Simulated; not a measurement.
TeMo (CsCl type), relaxed with r²SCAN (plane waves, PAW): a = b = c = 3.3219 Å, α = β = γ = 90.00°.

| Property | Result |
|---|---|
| ΔH_f (eV/atom) | 0.41 |
| B₀ by P(V) fit (GPa) | 163 |

### Question
The same phase is relaxed and computed with PBE in the same code. What are the cell and these values now?

### Answer
a = 3.336 Å, b = 3.336 Å, c = 3.336 Å, α = 90.00°, β = 90.00°, γ = 90.00°.

* **ΔH_f (eV/atom)**: 0.35
* **B₀ by P(V) fit (GPa)**: 155

Typed or built starts, not in the databases checked: TeMo, CsCl type. All cells were relaxed under the symmetry of their starts (and spin orders); stability against distortions was not tested throughout. Rows with no word on spin ran without spin polarisation. Scalar-relativistic: spin–orbit coupling is off unless named, which matters more the heavier the elements.

Potentials: the later of the program's two PAW sets.

The program is a plane-wave DFT code.

Formation energies count from the lowest solids of the elements computed at the same level, not from gases.
